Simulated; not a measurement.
## Several inputs for ZrSe2 with carbon replacing Zr

Cell: a supercell of ZrSe2 (CdI2 type, P-3m1) built from a Materials Project structure (computed, not necessarily an observed phase), with all atoms left at the host's positions.

Space group P-3m1 (No. 164); a = 7.6223, c = 12.7998 Å, γ = 120.00°.

```csv
site,Wyckoff,site symmetry,x,y,z
C,1a,-3m.,0.0000,0.0000,0.0000
Zr2,1b,-3m.,0.0000,0.0000,0.5000
Zr3,3e,.2/m.,0.0000,0.5000,0.0000
Zr4,3f,.2/m.,0.0000,0.5000,0.5000
Se9,6i,.m.,0.3333,0.1667,0.3779
Se10,6i,.m.,0.3333,0.1667,0.8779
Se11,2d,3m.,0.3333,0.6667,0.3779
Se12,2d,3m.,0.3333,0.6667,0.8779
```

One atom of each set is listed.

Reference run. Level of theory: DFT, PBE, plane waves and PAW, scalar-relativistic, 420 eV cutoff, Γ-centred 3×3×2 k-points, Fermi–Dirac smearing 0.01 eV.

It gives V_zz (10²¹ V/m²) C -0.91 (η 0.00), Se10 23.9 (η 0.23), Zr3 2.13 (η 0.81), among others. Each of these runs changes the input as listed (caps on SCF iterations aside):

A. hamiltonian.hubbard: not typed → {sites: [{species: Zr, l: d, u_eff: -5.0}]}
B. scf.initial_density.chi_scale: not typed → 0.3; accuracy: not typed → high

Question: How does each run end, and how far do the gradients move?

Answer: 

| run | C V_zz (η) | Se10 V_zz (η) | Zr3 V_zz (η) | largest change of a gradient tensor, all atoms | note |
| --- | --- | --- | --- | --- | --- |
| A | -1.03 (0.00) | 23.3 (0.21) | -2.32 (0.97) | 1.20 | converged; on Zr3 the largest value lies along another axis |
| B | -0.91 (0.00) | 23.9 (0.23) | 2.13 (0.81) | 0.00 | converged |

Run A moves them most, on Se10 (V_zz from 23.9 to 23.3); against its own size the tensor moves most on Zr4 among sites above 0.3 (by 0.95, V_zz from -1.88 to -2.83). Run A holds a negative U, so its numbers aren't properties of the crystal.

On the reference run: The run isn't spin-polarised, and a state with spin may lie lower. The defect repeats with the cell of 24 atoms, so it feels its images: sites between two images don't show the values beside a lone defect, and zeros or small values of η there can come from the images' arrangement. Se and Zr carry a gradient in the pure host already, so the values there aren't the defect's effect alone. The defect cell has no gap above 0.1 eV on its mesh, so the values can hang on the smearing and the k-mesh. Without spin–orbit coupling (the program notes it for Zr) the gradients can shift by some per cent, and by up to a factor of two, as the program warns. The neighbours have not yet relaxed around the defect (largest force 0.56 eV/Å), so a real crystal will differ.

Time and hardware: 3 timed runs behind this (inputs of 24 atoms) took 76 s to 2.6 min of wall time each, on one thread of Arm Neoverse V2. Launch command: `dft run input.yaml --threads 1 --pin off --max-ram 3072MiB --backend cpu --events-out ev --progress --plain --runs-dir out`. The machines were shared, so the times are rough. The program was a development build.
